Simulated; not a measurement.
TiS$_{2}$ (CdI2 type)

```cif
data_S2Ti
_chemical_formula_sum 'Ti1 S2'
_space_group_name_H-M_alt 'P-3m1'
_space_group_IT_number 164
_space_group_name_Hall '-P 3 2"'
_cell_length_a 3.40998
_cell_length_b 3.40998
_cell_length_c 5.74081
_cell_angle_alpha 90.000
_cell_angle_beta 90.000
_cell_angle_gamma 120.000
loop_
_atom_site_label
_atom_site_type_symbol
_atom_site_symmetry_multiplicity
_atom_site_Wyckoff_symbol
_atom_site_fract_x
_atom_site_fract_y
_atom_site_fract_z
_atom_site_occupancy
Ti1 Ti 1 a 0.00000 0.00000 0.00000 1
S1 S 2 d 0.33333 0.66667 0.24491 1
```

E(V) scan at fixed shape, V₀ the volume above. The atoms relax within the cell's symmetry.

Calculation: r2SCAN+rVV10 (plane waves to 500 eV, PAW, scalar-relativistic). k mesh 16×16×8 (Γ-centred), Fermi-Dirac smearing 0.05 eV. Energies are smeared free energies. With the shape held, the modulus is that of even scaling; a crystal free to change shape is softer. The relaxation of TiS2 began in P3m1 and ended in this group. TiS2 is run without spin polarisation. TiS2 was relaxed with its symmetry unable to fall. ΔE is measured from the relaxed starting cell. The last digit holds for this mesh only.

| V (Å³/atom) | ΔE (meV/atom) |
|---|---|
| 18.114 | 12.1 |
| 18.307 | 8.2 |
| 18.499 | 5.2 |
| 18.692 | 2.9 |
| 18.885 | 1.3 |
| 19.077 | 0.3 |
| 19.270 | 0.0 |
| 19.463 | 0.3 |
| 19.656 | 1.2 |
| 19.848 | 2.6 |
| 20.041 | 4.6 |
| 20.234 | 7.0 |
| 20.426 | 9.9 |

Q: What is the fitted pressure derivative B₀′?

A: 3.9.

Q: What bulk modulus at fixed cell shape B₀ follows from a third-order Birch-Murnaghan fit?

A: 50.4 GPa.

(A scan under strain: stresses follow from slopes of the energy per volume, elastic moduli from its curvatures.)
